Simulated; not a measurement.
BaTiO3 in space group P4mm (No. 99; Ti on 1b, Ba on 1a, O on 1b, O on 2c) at seven volumes, r²SCAN in a plane-wave PAW code, shape and atoms relaxed at each. One row is withheld.

```csv
V (Å³/atom),P (GPa)
11.812,16.24
12.202,9.22
12.591,?
12.980,0.00
13.370,-2.91
13.759,-4.86
14.149,-5.89
```

Fit the shown pressures and predict the withheld one.

P = (3/2)B₀(x^(7/2) − x^(5/2))[1 + (3/4)(B′ − 4)(x − 1)] with x = (V₀/V)^(2/3). Least squares on the six rows gives V₀ = 12.974 Å³/atom, B₀ = 111 GPa, B′ = 10.17. At V = 12.591, x = 1.0202 and P = 3.86 GPa. The run itself gave 3.98 GPa.

At the smallest volume the cell relaxed to practically cubic (a = c = 3.894 Å) and lost its polar displacements, while on expansion c grows and a hardly changes. The fit thus spans the loss of the tetragonal distortion, and its B₀ and B′ are effective values for this range, not those of a phase of fixed shape.

The r²SCAN relaxation kept the symmetry of its start. At this level the phase is dynamically unstable (imaginary phonons). No spin polarisation was allowed. Scalar-relativistic: spin–orbit coupling is off unless named, which matters more the heavier the elements.

Potentials: the later of the program's two PAW sets.
